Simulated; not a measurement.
In the unnamed program at the r²SCAN level (PAW), ScNi3N in the anti-perovskite structure (Pm-3m) relaxes to a = 3.839 Å. Sc has 12 nearest neighbours from 2.71 Å (cuboctahedral); N has 6 nearest neighbours from 1.92 Å (octahedral). Its formation energy from the elements is -0.33 eV/atom, with no fitted shifts.

Electronic character: metallic (no gap). The magnetic state found is non-magnetic (starting moments vanished).

The bulk modulus is 195 GPa. The relaxed-ion elastic constants in GPa are C11 = 324, C12 = 131, C44 = 29.2. The elastic constants imply a Debye temperature near 396 K. Bader charges are Sc +1.57, Ni -0.09, N -1.29 e.

The start of the workflow was typed in or built on a structure type; neither database checked (COD, Materials Project) lists it. Whether it is the stable phase at ambient conditions was not checked. The r²SCAN relaxation kept the symmetry of its start; whether a distortion lowers the energy is not shown. The workflow began spin-polarised and lost its moments. As this level gives no gap, shear constants depend on the k-mesh and smearing (Fermi–Dirac, 0.1 eV here). The references are the lowest solids computed at this level, not always the standard phases (solids in place of the gases).

Potentials: the earlier of the program's two PAW sets. The files were generated under PBE; for other functionals the program regenerates the frozen cores, and for LDA and PBEsol the local potential too.
